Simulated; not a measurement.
Values for one crystal, relaxed and computed with LDA (plane waves, PAW); other levels are named.

| Item | Value |
|---|---|
| Volume per atom | 14.17 Å³ |
| Electronic character | metallic (no gap) |
| Highest zone-centre frequency | 534 cm⁻¹ |
| Pressure derivative B′ | 4.0 |
| Zone-centre stability | no imaginary mode at Γ |
| Formation energy from the elements (no fitted shifts) | -652 meV/atom |
| Bulk modulus (Birch–Murnaghan fit) | 195 GPa |

Problem. Pick the material that matches.
A. MoN, rock salt
B. MoN, NiAs type
C. Mo2N, anti-anatase
D. MoP2, Cmc2_1 (Mo on 4a, P on 4a, P on 4a)

Solution. D, MoP2, Cmc2_1 (Mo on 4a, P on 4a, P on 4a)

The first step of the workflow began from a Materials Project structure, measured or hypothetical; the Crystallography Open Database copy checked does not list it. Its standing as an ambient phase is unchecked. The LDA relaxation kept the symmetry of its start. No spin polarisation was allowed. As this level gives no gap, phonon frequencies hold no LO–TO term and depend on the k-mesh and smearing (Fermi–Dirac, 0.1 eV here). The references are the lowest solids computed at this level, not always the standard phases. Spin–orbit coupling is left out wherever it is not named.

Potentials: the earlier of the program's two PAW sets. The files were generated under PBE; for other functionals the program regenerates the frozen cores, and for LDA and PBEsol the local potential too.
